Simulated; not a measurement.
The cell below belongs to a search over invented structures; it isn't taken from experiment.

Input and command of a plane-wave DFT calculation:

```yaml
crystal:
  lattice:
    - [4.7558432305, 0.0, -0.0063536089]
    - [0.0, 5.6792915125, 0.0]
    - [-0.310136565, 0.0, 5.1009876121]
  atoms:
    - { symbol: Mg, position: [0.5, 0.3465965664, 0.75] }
    - { symbol: Mg, position: [0.5, 0.6534034336, 0.25] }
    - { symbol: Te, position: [0.0, 0.166245875, 0.25] }
    - { symbol: Te, position: [0.0, 0.833754125, 0.75] }
    - { symbol: O, position: [0.7392850411, 0.377343446, 0.0949029799] }
    - { symbol: O, position: [0.2607149589, 0.377343446, 0.4050970201] }
    - { symbol: O, position: [0.2189425861, 0.1052138643, 0.9351463487] }
    - { symbol: O, position: [0.7810574139, 0.1052138643, 0.5648536513] }
    - { symbol: O, position: [0.2607149589, 0.622656554, 0.9050970201] }
    - { symbol: O, position: [0.7392850411, 0.622656554, 0.5949029799] }
    - { symbol: O, position: [0.2189425861, 0.8947861357, 0.4351463487] }
    - { symbol: O, position: [0.7810574139, 0.8947861357, 0.0648536513] }
basis:
  ecutwfc: 500
kpoints:
  mp_grid: { grid: [6, 6, 6] }
hamiltonian:
  xc: r2scan
scf:
  occupations: { method: gaussian, width: 0.02 }
output:
  forces: true
  stress: true
  eigenvalues: true
```

```bash
dft run input.yaml --threads 1 --pin off --max-ram 2560MiB --backend cpu --events-out ev --progress --plain --runs-dir out
```

Processor: Arm Neoverse N1, 1 thread, on a host shared with other jobs.

Problem. How long does it run, and how much memory does it take?

Solution. About 2.9 min, peak memory 0.99 GiB. 
